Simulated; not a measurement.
VSn and its competing phases

Method: DFT PBE, scalar-relativistic, plane waves, PAW. Settings: cutoff 420 eV, Γ-centred meshes spaced at most about 0.3 Å⁻¹, and about 0.25 Å⁻¹ or finer for metals (2π included), Gaussian smearing. Cells run with spin keep no moment; the others have no spin polarisation.

Energies over the elements count from the elements' standard structures at the same level, with no fitted energy shifts. The references include grey tin.

These are static total energies at zero pressure.

The competitors are the elements and 2 reference phases of this chemical system (from databases or known types: V3Sn, VSn2), relaxed at the same level; other known phases may be missing.

The candidate was reached from: LiIr type (P-6m2).

```
V Sn
1.0
     3.13490    0.00000    0.00000
    -1.56745    2.71490    0.00000
     0.00000    0.00000    4.28548
V Sn
1 1
Cartesian
  1.5674 0.9050 2.1427
  0.0000 1.8099 0.0000
```

Q: Where does it stand against these competitors?

A: Not stable. Its formation energy is 0.228 eV/atom. The lowest competing mixture at this composition is this:

| phase | space group | source | share of atoms | ΔE_f (eV/atom) |
| --- | --- | --- | --- | --- |
| V3Sn | Pm-3n (No. 223) | Materials Project | 0.4000 | -0.063 |
| VSn2 | Fddd (No. 70) | COD | 0.6000 | -0.048 |

The mixture lies at -0.054 eV/atom, and the candidate lies 0.28 eV/atom above it. The candidate matches no cell in the subsets of the Crystallography Open Database and the Materials Project at hand. The margin is far too high for a likely synthesis.
